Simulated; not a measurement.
**GaNi₃N: computed property card**

GaNi₃N:
```
CELL_PARAMETERS angstrom
      3.74580     0.00000     0.00000
      0.00000     3.74580     0.00000
      0.00000     0.00000     3.74580
ATOMIC_POSITIONS crystal
  Ga 0.00000 0.00000 0.00000
  N  0.50000 0.50000 0.50000
  Ni 0.00000 0.50000 0.50000
  Ni 0.50000 0.50000 0.00000
  Ni 0.50000 0.00000 0.50000
```

Space group Pm-3m (No. 221), anti-perovskite; conventional cell a = b = c = 3.7458 Å, α = β = γ = 90.00°.

Method: r²SCAN in a plane-wave PAW code. The cell and atoms are relaxed at this level. Other levels are named where they apply.

### Cell and energy

```yaml
volume_per_atom: 10.51 Å³
density: 8.21 g/cm³
Formation energy from the elements (no fitted shifts): -159 meV/atom
```

### Electronic structure

```yaml
electronic_character: metallic (no gap)
Density of states at the Fermi level: 0.29 states/eV per atom (mean over ±0.08 eV)
Gap with spin–orbit coupling: none (metallic)
```

### Magnetism

```yaml
magnetic_order: non-magnetic (starting moments vanished)
```

### Mechanics

```yaml
Bulk modulus (Birch–Murnaghan fit): 2140 kbar
Pressure derivative B′: 4.7
```

### Charges

```yaml
bader_charges: Ga +0.29, N -1.24, Ni +0.32 e
```

A made-up cell: these elements were put on the sites of a structure type; neither database checked (COD, Materials Project) lists it. Its standing as an ambient phase is unchecked. The r²SCAN relaxation kept the symmetry of its start; whether a distortion lowers the energy is not shown. The workflow began spin-polarised and lost its moments. The references are the lowest solids computed at this level, not always the standard phases (solids in place of the gases). Spin–orbit coupling is left out wherever it is not named.

Potentials: the earlier of the program's two PAW sets. The files were generated under PBE; for other functionals the program regenerates the frozen cores, and for LDA and PBEsol the local potential too.
